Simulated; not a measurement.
RbH (rock salt, Fm-3m), PBE in a plane-wave PAW code. The conduction-band minimum lies at L, with 4 equivalent valleys. Second derivatives d²E/dk² of the lowest band at one valley (eV·Å²), along Cartesian directions:

```csv
direction,d²E/dk²
[100],15.79
[010],15.79
[001],15.79
[110],19.22
[101],12.36
[011],12.36
```

Q: Find the principal effective masses, the density-of-states mass and the conductivity mass.

A: Off-diagonal terms follow from H_xy = H[110] − (H_xx + H_yy)/2, and m*/mₑ = 7.620 eV·Å² over each eigenvalue: 0.34, 0.62, 0.62. One valley's DOS mass (m₁m₂m₃)^(1/3) = 0.50, conductivity mass 3/(Σ 1/mᵢ) = 0.48 mₑ.

Q: What effective density of states Nc follows at 300 K for parabolic valleys?

A: Nc = 2.509e19 × 4 × (0.50)^(3/2) ≈ 3.5e19 cm⁻³.

The workflow started from an entry of the Crystallography Open Database (COD, 298 K). Whether it is the stable phase at ambient conditions was not checked. The PBE relaxation kept the symmetry of its start; whether a distortion lowers the energy is not shown. Spin–orbit coupling is left out wherever it is not named.

Potentials: the later of the program's two PAW sets.

Edges and masses are those of Kohn–Sham bands, whose gap is no quasiparticle gap.
